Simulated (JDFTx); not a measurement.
An input for a modified build of JDFTx (Na(0001), linear PCM (GLSSA13), water, 1 M KCl; bohr, hartree) and the course of its log:

```
lattice \
  6.9707654147 3.4853827073 0.0000000000 \
  0.0000000000 6.0368599482 0.0000000000 \
  0.0000000000 0.0000000000 47.9990435655
coords-type Lattice
ion Na 0.6666666668 0.6666666668 -0.1851138780 0
ion Na 0.0000000002 0.0000000002 -0.0617046260 0
ion Na 0.6666666668 0.6666666668 0.0617046260 0
ion Na 0.0000000002 0.0000000002 0.1851138780 0
ion-species pseudo/na_pbe_v1.5.upf
elec-cutoff 20 100
elec-ex-corr gga-PBE
coulomb-interaction Slab 001
coulomb-truncation-embed 0 0 0
kpoint-folding 6 6 1
elec-smearing Fermi 0.01
elec-n-bands 28
electronic-scf nIterations 100 energyDiffThreshold 1e-08
fluid LinearPCM
pcm-variant GLSSA13
fluid-solvent H2O
fluid-cation K+ 1
fluid-anion Cl- 1
fluid-minimize nIterations 400 knormThreshold 1e-11
wavefunction read vac.wfns
elec-initial-eigenvals vac.eigenvals
dump-name f0.$VAR
dump End State Ecomponents EigStats BandEigs Forces ElecDensity IonicPositions Fillings Kpoints Dtot FluidDebug BoundCharge FluidDensity
```

```
[one cycle in 5 is shown, and the last three; fluid-solver lines are left out]
	FillingsUpdate:  mu: -0.083311912  nElectrons: 36.000000
SCF: Cycle:  0   F: -190.691102259100035   dF: -1.062e-03   |Residual|: 3.200e-03   |deigs|: 1.038e-03
	FillingsUpdate:  mu: -0.062148226  nElectrons: 36.000000
SCF: Cycle:  5   F: -190.691511022385072   dF: +6.546e-04   |Residual|: 3.166e-03   |deigs|: 1.137e-02
	FillingsUpdate:  mu: -0.055260982  nElectrons: 36.000000
SCF: Cycle: 10   F: -190.685684471638695   dF: -3.486e-03   |Residual|: 8.726e-03   |deigs|: 3.538e-03
	FillingsUpdate:  mu: -0.077007707  nElectrons: 36.000000
SCF: Cycle: 15   F: -190.691382420895309   dF: +7.748e-04   |Residual|: 2.608e-03   |deigs|: 3.863e-03
	FillingsUpdate:  mu: -0.065230886  nElectrons: 36.000000
SCF: Cycle: 20   F: -190.692825156381332   dF: -1.411e-04   |Residual|: 1.691e-03   |deigs|: 3.833e-03
	FillingsUpdate:  mu: -0.064656958  nElectrons: 36.000000
SCF: Cycle: 25   F: -190.693712682037415   dF: -2.977e-03   |Residual|: 1.451e-03   |deigs|: 5.987e-03
	FillingsUpdate:  mu: -0.062687361  nElectrons: 36.000000
SCF: Cycle: 30   F: -190.692830915070772   dF: +1.675e-04   |Residual|: 1.455e-03   |deigs|: 1.574e-03
	FillingsUpdate:  mu: -0.063297089  nElectrons: 36.000000
SCF: Cycle: 35   F: -190.693054399778674   dF: +1.640e-04   |Residual|: 1.401e-03   |deigs|: 1.052e-03
	FillingsUpdate:  mu: -0.062777202  nElectrons: 36.000000
SCF: Cycle: 40   F: -190.692898247081985   dF: +2.165e-04   |Residual|: 1.414e-03   |deigs|: 3.746e-03
	FillingsUpdate:  mu: -0.062670065  nElectrons: 36.000000
SCF: Cycle: 45   F: -190.692667432635233   dF: -3.190e-04   |Residual|: 1.613e-03   |deigs|: 1.298e-03
	FillingsUpdate:  mu: -0.063754954  nElectrons: 36.000000
SCF: Cycle: 50   F: -190.693203566242858   dF: -1.155e-03   |Residual|: 1.245e-03   |deigs|: 6.626e-03
	FillingsUpdate:  mu: -0.063638532  nElectrons: 36.000000
SCF: Cycle: 55   F: -190.693117345802989   dF: +1.526e-04   |Residual|: 1.435e-03   |deigs|: 1.100e-03
	FillingsUpdate:  mu: -0.059788306  nElectrons: 36.000000
SCF: Cycle: 60   F: -190.688882776826887   dF: +3.900e-03   |Residual|: 6.075e-03   |deigs|: 3.542e-03
	FillingsUpdate:  mu: -0.060718232  nElectrons: 36.000000
SCF: Cycle: 65   F: -190.691544530724940   dF: +9.223e-04   |Residual|: 4.353e-03   |deigs|: 1.047e-03
	FillingsUpdate:  mu: -0.063972645  nElectrons: 36.000000
SCF: Cycle: 70   F: -190.693090751662794   dF: -3.124e-04   |Residual|: 1.208e-03   |deigs|: 2.855e-03
	FillingsUpdate:  mu: -0.062735821  nElectrons: 36.000000
SCF: Cycle: 75   F: -190.693448557088516   dF: -2.365e-05   |Residual|: 1.937e-03   |deigs|: 1.905e-03
	FillingsUpdate:  mu: -0.059623709  nElectrons: 36.000000
SCF: Cycle: 80   F: -190.689580978515892   dF: +2.976e-03   |Residual|: 5.509e-03   |deigs|: 2.246e-03
	FillingsUpdate:  mu: -0.062936668  nElectrons: 36.000000
SCF: Cycle: 85   F: -190.693156318832138   dF: +3.499e-05   |Residual|: 1.295e-03   |deigs|: 3.356e-03
	FillingsUpdate:  mu: -0.062332883  nElectrons: 36.000000
SCF: Cycle: 90   F: -190.692560800341965   dF: +4.341e-04   |Residual|: 1.806e-03   |deigs|: 1.989e-03
	FillingsUpdate:  mu: -0.061784369  nElectrons: 36.000000
SCF: Cycle: 95   F: -190.693106255927063   dF: -6.324e-04   |Residual|: 2.412e-03   |deigs|: 1.325e-03
	FillingsUpdate:  mu: -0.058851774  nElectrons: 36.000000
SCF: Cycle: 97   F: -190.688767213074613   dF: +3.579e-03   |Residual|: 6.050e-03   |deigs|: 2.747e-03
	FillingsUpdate:  mu: -0.061324306  nElectrons: 36.000000
SCF: Cycle: 98   F: -190.692818232495682   dF: -4.051e-03   |Residual|: 2.980e-03   |deigs|: 3.557e-03
	FillingsUpdate:  mu: -0.061885476  nElectrons: 36.000000
SCF: Cycle: 99   F: -190.693209651801425   dF: -3.914e-04   |Residual|: 1.925e-03   |deigs|: 1.774e-03
SCF: None of the convergence criteria satisfied after 100 iterations.
IonicMinimize: Iter:   0  F: -190.693209651801425  |grad|_K:  0.000e+00
IonicMinimize: Converged (|grad|_K<1.000000e-04).
```

This run gave no converged result. The electronic loop ended without meeting its threshold, so the last energy, levels and forces aren't results.
